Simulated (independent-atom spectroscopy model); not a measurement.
**Ion backscattering of Eu₃B₆Rh₈**

Material: Eu₃B₆Rh₈, density 9.474 g/cm³ (from a DFT-relaxed cell). Calculated for a thin film: kinematic factor at the mean atomic weight, Rutherford cross section in the laboratory frame with L'Ecuyer screening, area = atoms × cross section. Energy loss, isotope splitting and nuclear resonances are left out, resolution is ideal, and atoms about as light as the ion give no peak.

Input settings:

```yaml
task: "rbs"
elements: ["Eu", "B", "Rh"]
counts: [3, 6, 8]
density: 9.474   # g/cm^3
ion: "He"
ion_energy: 1.5   # MeV
scattering_angle: 150   # deg
```

Conditions: 1.5 MeV ⁴He ions, scattering angle 150°.

```tsv
energy (keV)	assignment	relative intensity	kinematic factor	cross section (b/sr)
350	B	0.72	0.2334	0.0510
1297	Rh	100.0	0.8648	5.29
1360	Eu	73.2	0.9064	10.3
```

Q: How do the shares of the listed intensity compare with the atomic fractions?

A: Rh: 57.5 % of the intensity, 47.1 % of the atoms; Eu: 42.1 % of the intensity, 17.6 % of the atoms; B: 0.4 % of the intensity, 35.3 % of the atoms. The Rutherford cross section grows roughly as Z².
